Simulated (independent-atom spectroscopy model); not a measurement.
VO₂: calculated X-ray and electron spectroscopy data

Density 4.57 g/cm³ (nominal value); formula mass 82.9 g/mol; mass fractions V 61.4 %, O 38.6 %.

**Electron-excited X-ray lines.** Line intensities are computed for a thin foil, without absorption or detector efficiency. Only a fixed set of main lines is modelled (Kα, Kβ; from Sc Lℓ, Lη, Lα, Lβ1-4,6,15, Lγ1-3; from Gd Mα and Mβ, which are rough), and Siegbahn partners within 80 eV are merged at their weighted mean. Lines under 0.5 % are left out.

Conditions: 200 keV beam, spectrum up to 20 keV.

```
energy (keV)  assignment  relative intensity
       0.446        V Lℓ                 9.4
       0.454        V Lη                 3.1
       0.511     V Lα1,2                37.6
       0.518       V Lβ1                13.1
       0.525     O Kα1,2                98.9
       0.590     V Lβ3,4                 3.3
       4.950     V Kα1,2               100.0
       5.427     V Kβ1,3                13.2
```

**X-ray fluorescence.** Simulated primary fluorescence of a thick homogeneous sample (Sherman equation, xraylib cascade cross sections); no secondary enhancement or detector response. Only a fixed set of main lines is modelled (Kα, Kβ; from Sc Lℓ, Lη, Lα, Lβ1-4,6,15, Lγ1-3; from Gd Mα and Mβ, which are rough), and Siegbahn partners within 80 eV are merged at their weighted mean. Lines under 1 keV or 0.3 % are left out.

Conditions: 20.216 keV photons, incidence 45°, take-off 45° from the surface.

| energy (keV) | assignment | relative intensity | depth (μm) |
| --- | --- | --- | --- |
| 4.950 | V Kα1,2 | 100.0 | 17 |
| 5.427 | V Kβ1,3 | 16.5 | 22 |

The depth is the 1/e sampling depth of each line in this geometry.

**Electron mean free paths.** Calculated: TPP-2M for λ, Dirac partial waves of free atoms for elastic scattering, and the effective attenuation length L = λ(1 − 0.738 ω), ω being the single-scattering albedo. The TPP-2M gap parameter is 0.6 eV. Both formulas are extrapolated above 2 keV.

TPP-2M valence count per formula unit: 17; free-electron plasmon energy 27.9 eV.

```
energy (eV)  inelastic λ (nm)  elastic (nm)  transport (nm)  albedo  attenuation length (nm)
        100             0.553         0.263           0.496   0.527                    0.338
        200             0.712         0.372           0.969   0.424                    0.490
        333             0.951         0.498            1.77   0.349                    0.706
        411              1.09         0.564            2.32   0.319                    0.832
        700              1.58         0.779            4.73   0.250                     1.29
       1400              2.66          1.23            13.1   0.169                     2.33
       2000              3.53          1.58            22.5   0.135                     3.17
       3000              4.89          2.12            42.7   0.103                     4.52
```

**Core-loss edges.** Calculated core-loss signals from Born partial cross sections, each subshell integrated from its own tabulated edge; fine structure, white lines and giant resonances are missing. Listed are K, p, d and f edges from 35 to 3200 eV; where a pair is split by more than 0.35 of the window only the lower edge is given, and overlap of windows is ignored.

Conditions: 300 keV beam, collection semi-angle 10 mrad, window 50 eV.

```
edge (eV)  assignment  relative intensity  cross section (b)
       37      V M2,3               100.0              36300
      512      V L2,3                 7.2               2610
      532         O K                 4.0                733
```

**X-ray fluorescence.** Calculated with the Sherman equation for a thick sample under monochromatic light: primary fluorescence only, ideal detector. Only a fixed set of main lines is modelled (Kα, Kβ; from Sc Lℓ, Lη, Lα, Lβ1-4,6,15, Lγ1-3; from Gd Mα and Mβ, which are rough), and Siegbahn partners within 80 eV are merged at their weighted mean. Lines under 1 keV or 0.3 % are left out.

Conditions: 59.54 keV photons, incidence 45°, take-off 45° from the surface.

```csv
energy (keV),assignment,relative intensity,depth (μm)
4.950,"V Kα1,2",100.0,20
5.427,"V Kβ1,3",17.0,26
```

The depth is the 1/e sampling depth of each line in this geometry.

**Photon attenuation.** Computed as the mass-weighted sum of elemental attenuation coefficients from the Elam tables.

```tsv
hν (keV)	μ/ρ (cm²/g)	half-value layer (mm)	photo (%)	coherent (%)	incoherent (%)
17.48	16.37	0.0926	97.1	2.2	0.8
30	3.564	0.426	91.6	4.5	3.9
40.8	1.535	0.988	84.3	6.4	9.4
50	0.9099	1.67	76.5	7.7	15.8
69.7	0.4310	3.52	58.1	9.2	32.7
100	0.2366	6.41	34.5	8.8	56.7
122.1	0.1872	8.10	23.4	7.7	68.9
129	0.1773	8.55	20.8	7.3	71.9
300	0.1047	14.5	2.7	2.4	94.9
356	0.09689	15.7	1.8	1.9	96.3
```

**Photoelectron survey.** Simulated survey. Each area is atoms × Dirac-Hartree-Slater cross section × dipole angular factor (unpolarised light) × TPP-2M mean free path, with flat transmission and tabulated elemental binding energies, so there are no chemical shifts. The TPP-2M gap parameter is 0.6 eV. Listed are full shells bound by more than 14 eV, with kinetic energy above 150 eV and area above 1 % of the strongest (a doublet is listed only if both partners pass the cuts on binding and kinetic energy, and then whole if its stronger partner passes 1 %); Auger lines and the 2s levels of N, O and F are left out, and shallow levels are bands in real solids.

Conditions: photon energy 1486.7 eV, 90° between source and analyser.

Peaks as binding energy (eV) (assignment, relative intensity): 37.2 (V 3p, 21.0), 66.3 (V 3s, 12.5), 512.1 (V 2p3/2, 97.9), 519.8 (V 2p1/2, 50.2), 532.0 (O 1s, 100.0), 626.7 (V 2s, 57.3).

**Electron-excited X-ray lines.** Simulated for a thin foil from relativistic binary-encounter-Bethe cross sections with tabulated yields, Coster-Kronig feeding and branching; no absorption or detector response. Only a fixed set of main lines is modelled (Kα, Kβ; from Sc Lℓ, Lη, Lα, Lβ1-4,6,15, Lγ1-3; from Gd Mα and Mβ, which are rough), and Siegbahn partners within 80 eV are merged at their weighted mean. Lines under 0.5 % are left out.

Conditions: 200 keV beam, spectrum up to 10 keV.

Peaks as energy (keV) (assignment, relative intensity): 0.446 (V Lℓ, 9.4), 0.454 (V Lη, 3.1), 0.511 (V Lα1,2, 37.6), 0.518 (V Lβ1, 13.1), 0.525 (O Kα1,2, 98.9), 0.590 (V Lβ3,4, 3.3), 4.950 (V Kα1,2, 100.0), 5.427 (V Kβ1,3, 13.2).
